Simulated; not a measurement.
Input file for the program:

Input:
```yaml
crystal:
  lattice:
    - [4.5178730117, 0.0, 0.0]
    - [0.0, 4.926899297, 0.0]
    - [0.0, 0.0, 33.0]
  periodic: [true, true, false]
  atoms:
    - { symbol: Bi, position: [0.0, 0.0171681013, 0.5508649895] }
    - { symbol: Bi, position: [0.5, 0.5171681013, 0.4491350105] }
    - { symbol: Bi, position: [0.5, 0.6026918987, 0.5391501465] }
    - { symbol: Bi, position: [0.0, 0.1026918987, 0.4608498535] }
kpoints:
  mp_grid: { grid: [8, 8, 1] }
hamiltonian:
  xc: r2scan
  dispersion: d4
  pseudopotentials: { kind: paw }
scf:
  occupations: { method: fixed }
checkpoint: { read: static.run }
output: { write_density: true, elf: true, volumetric_format: npy }
```

Output (shortened):

```
Pseudopotential: Bi, paw, valence charge 15
Functional definition: r2SCAN
Crystal: 4 atoms, lattice volume = 734.550 Å³
Basis set: ecut = 500 eV, 18589 PW (Γ), exchange–correlation on 144×144×972 points (64 copies of the dense FFT grid, shifted against one another)
Bands: 36, of which v1, the nominal top of the filled ones, is band 30 counted from 1 (29 counted from 0)
Symmetry: 4 space group operations
Space group: Pmn21 (ITA 31), of the structure as read, at distance tolerance 9.0e-5 Å
k-points: 25 of 64 (time reversal used)
Stability of the state it starts from, as read at its close in the unpolarized treatment …
iter 1 solved again at ethr=7.75e-8 eV; its pass at ethr=3.10e-3 eV (dr2=4.65e-5 eV) is discarded
SCF iter   1: F=—  HF=-49644.088704 eV  |F-HF|=—  |Δ(HF+E_count)|=         —  Δρ=3.19e-7  dr2=1.30e-9  dr2_τ=4.80e-11  ethr=7.75e-8  ⟨swp⟩=6.6  Hψ=8433  notcnv=0  defer=100
preconditioner: auto → Resta (q_TF=auto, 1.797 Å⁻¹)
SCF iter   2: F=-49644.088703 eV  HF=-49644.088703 eV  |F-HF|=8.59e-10  |Δ(HF+E_count)|=   1.25e-6  Δρ=2.42e-7  dr2=1.20e-9  dr2_τ=4.88e-11  ethr=2.17e-12  ⟨swp⟩=25.9  Hψ=8232  notcnv=0
SCF 1 converged in 2 iterations: F = -49644.088703 eV  dr2 = 1.20e-9
SCF converged after 2 iterations
Stability not checked: this state was not tested for a lower state beside it, because too few of the mixer's solves of this state at the end of the SCF gave a …
Free energy (F): -49644.088703 eV
Harris-Foulkes:  -49644.088703 eV  (|F-HF|=8.59e-10)
Internal energy: -49644.088703 eV  (E = F + TS)
E sigma→0 (E₀):  -49644.088703 eV
Fermi energy:    -3.777536 eV
--- Per-component energies (eV) ---
  E_band       = -1281.435982
  E_kinetic    = 1204.870085
  E_local      = -100387.331088  (includes V_loc(G=0)·N_el)
  E_nonlocal   = 2242.801385
  E_hartree    = 48710.895896
  E_xc         = -560.325479
  E_vxc        = -622.529612  (∫ρ·V_xc dr)
  E_paw        = -42756.199067  (= ΣΔE_a)
  E_vpaw       = -1184.973206  (= ΣTr[D̂ρ^β])
  E_aug_tail   = -0.001090  (compensation charges beyond the density's cutoff)
  E_vtau       = 43.933579  (kinetic-family band-sum trace: ∫τ·v_τ [+ j·A + Jᵃ·Aᵃ] dr)
  E_ewald      = 41898.064118
  E_disp       = -0.365651  (pairwise vdW)
  E_core_change = 3.502189  (= ΣΔE_core)
  E_smearing   =  0.000000  (= −TS)
  E_closure    =  0.000000  (closes the sum)
  Σ components = -49644.088703   (vs F -49644.088703, Δ=0.00e0)
  [band-id]    e_kinetic+e_local+e_nonlocal+2·e_hartree+e_vxc+e_vpaw+e_augmentation_tail+e_vtau = -1281.438155   (vs E_band -1281.435982, Δ=-2.17e-3)
--- Band table (eV; the first three rows and the last of 25) ---
  k-point 0: bands = ["-27.5218", "-27.5183", "-27.5028", "-27.4180", "-27.3748", "-27.3673", "-27.3671", "-27.3443", "-27.2943", "-27.2839", "-27.2178", "-27.2161", "-27.2030", "-27.1629", "-27.1550", "-27.1540", "-27.1352", "-27.0518", "-27.0430", …
  k-point 1: bands = ["-27.5181", "-27.5111", "-27.4973", "-27.4206", "-27.3740", "-27.3652", "-27.3639", "-27.3447", "-27.2990", "-27.2873", "-27.2137", "-27.2084", "-27.2006", "-27.1649", "-27.1566", "-27.1552", "-27.1371", "-27.0590", "-27.0505", …
  k-point 2: bands = ["-27.5073", "-27.4927", "-27.4830", "-27.4307", "-27.3710", "-27.3604", "-27.3553", "-27.3412", "-27.3105", "-27.2960", "-27.2039", "-27.1947", "-27.1934", "-27.1693", "-27.1637", "-27.1540", "-27.1407", "-27.0769", "-27.0700", …
  k-point 24: bands = ["-27.5105", "-27.5105", "-27.3968", "-27.3968", "-27.3540", "-27.3540", "-27.3059", "-27.3059", "-27.2877", "-27.2877", "-27.2250", "-27.2250", "-27.2121", "-27.2121", "-27.2023", "-27.2023", "-27.1439", "-27.1439", "-27.0468", …
  ° read free of the cell's end (the report's vacuum.weakly_bound_levels)
```

Cost: about 2.6 core-minutes (a rough figure) on shared cores.

Space group Pmn2_1 (polar puckered (GeS)-type). The layer was typed in or built on a layer type; whether it exists free-standing was not checked. Symmetry was held in the r²SCAN+D4 relaxation; its stability against distortions is not shown here. Scalar-relativistic: spin–orbit coupling is off unless named, which matters more the heavier the elements.

Potentials: the later of the program's two PAW sets.

The program is a plane-wave DFT code.
